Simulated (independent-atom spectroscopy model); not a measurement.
Na₂CrO₄: calculated X-ray and electron spectroscopy data

Density 2.777 g/cm³ (from a cell in the Crystallography Open Database); formula mass 162 g/mol; mass fractions Na 28.4 %, Cr 32.1 %, O 39.5 %.

**Core-loss edges.** Simulated for a thin specimen: atoms × partial cross section (first Born approximation, Dirac-Hartree-Slater continuum), single scattering, no white lines or giant resonances. Listed are K, p, d and f edges from 35 to 3200 eV; where a pair is split by more than 0.35 of the window only the lower edge is given, and overlap of windows is ignored.

Conditions: 200 keV beam, collection semi-angle 20 mrad, window 50 eV.

```
edge (eV)  assignment  relative intensity  cross section (b)
       42     Cr M2,3               100.0              53300
      532         O K                 7.4                992
      574     Cr L2,3                 5.6               2970
     1071        Na K                0.74                197
```

**X-ray optical constants.** Computed refractive index n = 1 − δ + iβ (Henke tables, independent atoms, no near-edge structure). The attenuation length counts photoabsorption alone, and no critical angle is given where β exceeds 0.3 δ.

```
hν (eV)          δ          β  attenuation length (μm)  critical angle (°)
     93  3.698e-02  2.660e-02                   0.0399                   –
    256  6.394e-03  1.420e-03                    0.271                6.48
    840  7.042e-04  2.237e-04                    0.525                   –
   1740  1.875e-04  2.564e-05                     2.21                1.11
   1820  1.716e-04  2.172e-05                     2.50                1.06
 4510.8  2.723e-05  6.912e-07                     31.6               0.423
 5414.7  1.864e-05  3.400e-07                     53.6               0.350
 6403.8  1.333e-05  7.077e-07                     21.8               0.296
 6930.3  1.151e-05  5.328e-07                     26.7               0.275
 8047.8  8.607e-06  3.088e-07                     39.7               0.238
```

The total electron density is 0.805 per Å³.

**Photoelectron survey.** Simulated survey. Each area is atoms × Dirac-Hartree-Slater cross section × dipole angular factor (unpolarised light) × TPP-2M mean free path, with flat transmission and tabulated elemental binding energies, so there are no chemical shifts. The TPP-2M gap parameter is set to 0, which shortens the paths if the solid is an insulator. Listed are full shells bound by more than 14 eV, with kinetic energy above 150 eV and area above 1 % of the strongest (a doublet is listed only if both partners pass the cuts on binding and kinetic energy, and then whole if its stronger partner passes 1 %); Auger lines and the 2s levels of N, O and F are left out, and shallow levels are bands in real solids.

Conditions: photon energy 1486.7 eV, 45° between source and analyser.

Peaks as binding energy (eV) (assignment, relative intensity): 30.5 (Na 2p, 5.5), 42.2 (Cr 3p, 15.1), 63.5 (Na 2s, 9.9), 74.1 (Cr 3s, 6.9), 532.0 (O 1s, 100.0), 574.1 (Cr 2p3/2, 68.8), 583.8 (Cr 2p1/2, 35.4), 696.0 (Cr 2s, 29.7), 1070.8 (Na 1s, 81.2).

**X-ray fluorescence.** Calculated with the Sherman equation for a thick sample under monochromatic light: primary fluorescence only, ideal detector. Only a fixed set of main lines is modelled (Kα, Kβ; from Sc Lℓ, Lη, Lα, Lβ1-4,6,15, Lγ1-3; from Gd Mα and Mβ, which are rough), and Siegbahn partners within 80 eV are merged at their weighted mean. Lines under 1 keV or 0.3 % are left out.

Conditions: 17.479 keV photons, incidence 30°, take-off 60° from the surface.

| energy (keV) | assignment | relative intensity | depth (μm) |
| --- | --- | --- | --- |
| 5.412 | Cr Kα1,2 | 100.0 | 35 |
| 5.947 | Cr Kβ1,3 | 15.8 | 43 |

The depth is the 1/e sampling depth of each line in this geometry.
